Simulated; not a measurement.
Input file for the program:

Input:
```yaml
crystal:
  lattice:
    - [0.0, 4.02425308, 4.02425308]
    - [4.02425308, 0.0, 4.02425308]
    - [4.02425308, 4.02425308, 0.0]
  atoms:
    - { symbol: La, position: [0.25, 0.25, 0.25] }
    - { symbol: La, position: [0.75, 0.75, 0.75] }
    - { symbol: Ta, position: [0.5, 0.5, 0.5] }
    - { symbol: Re, position: [0.0, 0.0, 0.0] }
    - { symbol: N, position: [0.755189283, 0.755189283, 0.244810717] }
    - { symbol: N, position: [0.244810717, 0.244810717, 0.755189283] }
    - { symbol: N, position: [0.244810717, 0.755189283, 0.755189283] }
    - { symbol: N, position: [0.755189283, 0.244810717, 0.244810717] }
    - { symbol: N, position: [0.755189283, 0.244810717, 0.755189283] }
    - { symbol: N, position: [0.244810717, 0.755189283, 0.244810717] }
kpoints:
  mp_grid: { grid: [9, 9, 9] }
  band_path:
    path:
      - [[0.0, 0.0, 0.0], [0.5, 0.0, 0.5], [0.625, 0.25, 0.625]]  # Γ-X-U
      - [[0.375, 0.375, 0.75], [0.0, 0.0, 0.0], [0.5, 0.5, 0.5], [0.5, 0.25, 0.75], [0.5, 0.0, 0.5]]  # K-Γ-L-W-X
    npoints: 18
basis: { xc_grid: 2 }
hamiltonian:
  xc: pbe
  pseudopotentials: { kind: paw }
scf:
  n_extra_bands: 20
  convergence: { dr2_threshold: 0.0000000001 }
  occupations: { method: gaussian, width: 0.05 }
checkpoint: { write: metal.run }
output:
  forces: true
  stress: true
  eigenvalues: true
  cutoff_correction: 700 eV
  dos:
    e_range: [-15.0, 12.0]
    de: 0.05
    nscf_kmesh: { grid: [14, 14, 14] }
    projected: { site_lists: { cell: [La, N, Re, Ta] } }
```

Output (shortened):

```
La: projections on atomic orbitals take those of the free atom [Kr 4d10] 4f0 5s2 5p6 5d1 6s2, of charge +0.00 (hamiltonian.pseudopotentials.projection_atoms) …
Pseudopotential: La, paw, valence charge 11
Pseudopotential: Ta, paw, valence charge 13
Pseudopotential: Re, paw, valence charge 15
Pseudopotential: N, paw, valence charge 5
Functional definition: PBE
Crystal: 10 atoms, lattice volume = 130.342 Å³
Basis set: ecut = 420 eV, 2637 PW (Γ), exchange–correlation on 80×80×80 points (8 copies of the dense FFT grid, shifted against one another)
Bands: 60, of which v1, the nominal top of the filled ones, is band 40 counted from 1 (39 counted from 0)
Symmetry: 48 space group operations
Space group: Fm-3m (ITA 225), of the structure as read, at distance tolerance 5.1e-5 Å
k-points: 35 of 729
SCF iter   1: F=—  HF=-35613.895776 eV  |F-HF|=—  |Δ(HF+E_count)|=         —  Δρ=9.98e-3  dr2=1.59e-1  ethr=1.77e-3  ⟨swp⟩=4.0  Hψ=7002  notcnv=0  defer=73
preconditioner: auto → Kerker (q_TF=auto, 2.515 Å⁻¹)
SCF iter   2: F=—  HF=-35613.877994 eV  |F-HF|=—  |Δ(HF+E_count)|=   1.78e-2  Δρ=4.54e-3  dr2=3.45e-2  ethr=1.99e-4  ⟨swp⟩=1.9  Hψ=2506  notcnv=0  defer=256
SCF iter   3: F=—  HF=-35613.872640 eV  |F-HF|=—  |Δ(HF+E_count)|=   5.35e-3  Δρ=6.45e-4  dr2=6.81e-4  ethr=4.31e-5  ⟨swp⟩=2.0  Hψ=2436  notcnv=0  defer=256
SCF iter   4: F=—  HF=-35613.872539 eV  |F-HF|=—  |Δ(HF+E_count)|=   1.00e-4  Δρ=1.27e-4  dr2=1.12e-5  ethr=8.51e-7  ⟨swp⟩=2.1  Hψ=2678  notcnv=0  defer=256
SCF iter   5: F=—  HF=-35613.872541 eV  |F-HF|=—  |Δ(HF+E_count)|=   1.39e-6  Δρ=2.29e-5  dr2=5.38e-7  ethr=1.40e-8  ⟨swp⟩=2.0  Hψ=2944  notcnv=0  defer=256
SCF iter   6: F=—  HF=-35613.872541 eV  |F-HF|=—  |Δ(HF+E_count)|=   4.03e-7  Δρ=4.79e-6  dr2=4.65e-8  ethr=6.73e-10  ⟨swp⟩=2.4  Hψ=2638  notcnv=0  defer=256
SCF iter   7: F=—  HF=-35613.872541 eV  |F-HF|=—  |Δ(HF+E_count)|=   7.63e-9  Δρ=1.39e-6  dr2=3.89e-9  ethr=5.81e-11  ⟨swp⟩=2.5  Hψ=2593  notcnv=0  defer=256
SCF iter   8: F=—  HF=-35613.872541 eV  |F-HF|=—  |Δ(HF+E_count)|=  6.55e-11  Δρ=2.57e-7  dr2=1.31e-10  ethr=4.86e-12  ⟨swp⟩=2.5  Hψ=2635  notcnv=0  defer=256
SCF iter   9: F=-35613.872541 eV  HF=-35613.872541 eV  |F-HF|=0.00e0  |Δ(HF+E_count)|=  7.28e-12  Δρ=5.59e-8  dr2=3.31e-12  ethr=1.00e-12  ⟨swp⟩=11.7  Hψ=10211  notcnv=0
SCF 1 converged in 9 iterations: F = -35613.872541 eV  dr2 = 3.31e-12
NSCF: frozen V_eff on 110 k-points
NSCF: frozen V_eff on 104 k-points
SCF converged after 9 iterations
Free energy (F): -35613.872541 eV
Harris-Foulkes:  -35613.872541 eV  (|F-HF|=0.00e0)
Internal energy: -35613.867655 eV  (E = F + TS)
E sigma→0 (E₀):  -35613.870098 eV
Entropy (-TS):   -0.004886 eV (-0.489 meV/atom)
Estimated correction to a cutoff of 700 eV: -0.035792 eV
Fermi energy:    14.218223 eV
--- Per-component energies (eV) ---
  E_band       = -217.006622
  E_kinetic    = 2065.971589
  E_local      = -3529.312251  (includes V_loc(G=0)·N_el)
  E_nonlocal   = 526.859513
  E_hartree    = 1239.365375
  E_xc         = -1261.862962
  E_vxc        = -1261.524356  (∫ρ·V_xc dr)
  E_paw        = -28651.238602  (= ΣΔE_a)
  E_vpaw       = -497.732503  (= ΣTr[D̂ρ^β])
  E_aug_tail   = 0.000684  (compensation charges beyond the density's cutoff)
  E_ewald      = -6003.650999
  E_smearing   = -0.004886  (= −TS)
  E_closure    = 0.000000  (closes the sum)
  Σ components = -35613.872541   (vs F -35613.872541, Δ=0.00e0)
  [band-id]    e_kinetic+e_local+e_nonlocal+2·e_hartree+e_vxc+e_vpaw+e_augmentation_tail = -217.006576   (vs E_band -217.006622, Δ=4.61e-5)
--- Forces (eV/Å), atoms counted from 1 ---
  atom   1  La     0.00000000     0.00000000     0.00000000
  atom   2  La     0.00000000     0.00000000     0.00000000
  atom   3  Ta     0.00000000     0.00000000     0.00000000
  atom   4  Re     0.00000000     0.00000000     0.00000000
  atom   5  N      0.00000000     0.00000000    -0.03288994
  atom   6  N      0.00000000     0.00000000     0.03288994
  atom   7  N     -0.03288994     0.00000000     0.00000000
  atom   8  N      0.03288994     0.00000000     0.00000000
  atom   9  N      0.00000000    -0.03288994     0.00000000
  atom  10  N      0.00000000     0.03288994     0.00000000
  max |Σ_I F_I| component: 1.85e-17 eV/Å
--- Stress (GPa, compression-positive) ---
        0.157960       0.000000       0.000000
        0.000000       0.157960       0.000000
        0.000000       0.000000       0.157960
  P = ⅓ Tr σ = 0.1580 GPa (1.580 kbar)
--- Band table (eV; the first three rows and the last of 35) ---
  k-point 0: bands = ["-67.2145", "-53.3368", "-29.0732", "-29.0732", "-29.0732", "-19.9791", "-19.9791", "-19.9791", "-17.6285", "-17.5227", "-1.6618", "-1.6618", "-1.6618", "-1.2451", "-1.2451", "-1.2451", "-1.0124", "0.4054", "0.4054", "1.3302", "1.3302", …
  k-point 1: bands = ["-67.2145", "-53.3368", "-29.0732", "-29.0732", "-29.0732", "-19.9796", "-19.9791", "-19.9791", "-17.6243", "-17.5257", "-1.6901", "-1.6597", "-1.6597", "-1.5578", "-1.2806", "-1.2806", "-0.6238", "0.4648", "0.4648", "1.3120", "1.3229", …
  k-point 2: bands = ["-67.2145", "-53.3368", "-29.0732", "-29.0732", "-29.0732", "-19.9808", "-19.9792", "-19.9792", "-17.6128", "-17.5340", "-1.8645", "-1.7621", "-1.6521", "-1.6521", "-1.3655", "-1.3655", "-0.1164", "0.6136", "0.6136", "1.2717", "1.2995", …
  k-point 34: bands = ["-67.2145", "-53.3368", "-29.0733", "-29.0733", "-29.0732", "-19.9822", "-19.9813", "-19.9795", "-17.5717", "-17.5652", "-2.4895", "-2.3358", "-1.6940", "-1.5748", "-1.1507", "-1.1452", "0.2935", "0.4328", "1.1720", "1.5328", "1.6345", …
```

Cost: roughly 80 core-seconds on shared cores.

The start of the workflow was typed in or built on a structure type; neither database checked (COD, Materials Project) lists it. Whether it is the stable phase at ambient conditions was not checked. The cell keeps a stress of up to 0.2 GPa. The PBE relaxation kept the symmetry of its start; its stability against distortions is not shown here. The run is not spin-polarised. Scalar-relativistic: spin–orbit coupling is off unless named, which matters more the heavier the elements.

Potentials: the later of the program's two PAW sets.

The program is a plane-wave DFT code.
